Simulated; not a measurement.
Values for one crystal, relaxed and computed with plane-wave PAW r²SCAN; other levels are named.

```yaml
volume_per_atom: 13.78 Å³
electronic_character: metallic (no gap)
Pressure derivative B′: 5.2
Formation energy from the elements (no fitted shifts): -0.25 eV/atom
hill_bulk_and_shear_moduli: 313 and 219 GPa
mechanical_stability: stable (all eigenvalues of C positive)
Bulk modulus (Birch–Murnaghan fit): 314 GPa
```

Which of these materials gives this?
A) GdGa, Cmcm (Gd on 4c, Ga on 4c)
B) BeCo, CsCl type
C) CrIr3, Cu3Au type
D) Cu3Pt, Cu3Au type

C, CrIr3, Cu3Au type

Space group Pm-3m (Cu3Au type). The first step of the workflow began from a Materials Project structure, measured or hypothetical; the Crystallography Open Database copy checked does not list it. With Cr and Ir taken as one species the cell has the higher symmetry Fm-3m, so it may be an ordered model of a mixed-site phase. Whether it is the stable phase at ambient conditions was not checked. The cell was relaxed with r²SCAN under the symmetry of its start, as lowered by the spin order; whether a distortion lowers the energy is not shown. Spin order of the final state: ferrimagnetic, chosen from 4 collinear starts compared on coarse meshes (ties went to the first, and starts can fall back to one state), not a proven ground state. Other orbital occupations within this spin state were not tried. As this level gives no gap, shear constants depend on the k-mesh and smearing (Fermi–Dirac, 0.1 eV here). The references are the lowest solids computed at this level, not always the standard phases. Scalar-relativistic: spin–orbit coupling is off unless named, which matters more the heavier the elements.

Potentials: the later of the program's two PAW sets.
